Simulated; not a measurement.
Task: Free-standing sheets of FSi, capped honeycomb (chair)-type layer and CaI2, 1T layer are relaxed with the unnamed program at the r²SCAN+D4 level (PAW), and their levels computed with HSE06. Aligned at the vacuum level, what band offsets and what type of junction result?

Result: FSi: VBM -6.93, CBM -5.45 eV; CaI2: VBM -7.40, CBM -2.39 eV. Valence offset 0.47 eV (FSi higher), conduction offset 3.06 eV (FSi lower): type I (straddling).

Mismatch of the primitive lattice constants: 3.921 against 4.492 Å, 12.7 %.

Natural alignment of Kohn–Sham levels: no interface dipole, strain or quasiparticle shift.

All cells were relaxed under the symmetry of their starts (and spin orders); stability against distortions was not tested throughout. Spin–orbit coupling is left out wherever it is not named. Constructed layers (a layer type filled with these elements): FSi, capped honeycomb (chair)-type layer.

Potentials: the later of the program's two PAW sets.

Edges and masses are those of Kohn–Sham bands, whose gap is no quasiparticle gap.
